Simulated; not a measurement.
IrC, first-principles data

IrC:
```cif
data_CIr
_chemical_formula_sum 'Ir1 C1'
_space_group_name_H-M_alt 'P 1'
_space_group_IT_number 1
_cell_length_a 3.23855
_cell_length_b 3.23855
_cell_length_c 3.23855
_cell_angle_alpha 60.000
_cell_angle_beta 60.000
_cell_angle_gamma 60.000
loop_
_space_group_symop_operation_xyz
  'x, y, z'
loop_
_atom_site_label
_atom_site_type_symbol
_atom_site_fract_x
_atom_site_fract_y
_atom_site_fract_z
_atom_site_occupancy
Ir1 Ir 0.00000 0.00000 0.00000 1
C1 C 0.25000 0.25000 0.25000 1
```

Space group F-43m (No. 216), zinc blende; conventional cell a = 4.5800 Å, b = 4.5800 Å, c = 4.5800 Å, α = 90.00°, β = 90.00°, γ = 90.00°.

Method: DFT-PBEsol with PAW potentials. The cell and atoms are relaxed at this level. Other levels are named where they apply.

### Cell and energy

```json
{
  "volume_per_atom": "12.01 Å³",
  "density": "14.12 g/cm³",
  "Formation energy from the elements (no fitted shifts)": "51 kJ/mol of atoms"
}
```

### Electronic structure

```json
{
  "electronic_character": "metallic (no gap)",
  "Density of states at the Fermi level": "0.34 states/eV per atom (mean over ±0.08 eV)",
  "Gap with spin–orbit coupling": "none (metallic)"
}
```

### Mechanics

```json
{
  "Bulk modulus (Birch–Murnaghan fit)": "298 GPa",
  "Pressure derivative B′": "4.5",
  "Elastic constants (relaxed ions, GPa)": "C11 = 366, C12 = 265, C44 = 108",
  "mechanical_stability": "stable (all eigenvalues of C positive)",
  "hill_bulk_and_shear_moduli": "298 and 79.3 GPa",
  "Young's modulus": "219 GPa",
  "Poisson's ratio": "0.38",
  "debye_temperature_from_the_elastic_constants": "348 K"
}
```

### Phonons

```json
{
 "highest_zone_centre_frequency": "655 cm^-1",
 "zone_centre_stability": "no imaginary mode at Γ"
}
```

The start of the workflow was typed in or built on a structure type; neither database checked (COD, Materials Project) lists it. Whether it is the stable phase at ambient conditions was not checked. Symmetry was held in the PBEsol relaxation. No spin polarisation was allowed. Its formation energy is positive at this level, so the cell may be metastable or incomplete. As this level gives no gap, shear constants depend on the k-mesh and smearing (Fermi–Dirac, 0.1 eV here). As this level gives no gap, phonon frequencies hold no LO–TO term and depend on the k-mesh and smearing (Fermi–Dirac, 0.1 eV here). The references are the lowest solids computed at this level, not always the standard phases. Scalar-relativistic: spin–orbit coupling is off unless named, which matters more the heavier the elements.

Potentials: the earlier of the program's two PAW sets. The files were generated under PBE; for other functionals the program regenerates the frozen cores, and for LDA and PBEsol the local potential too.
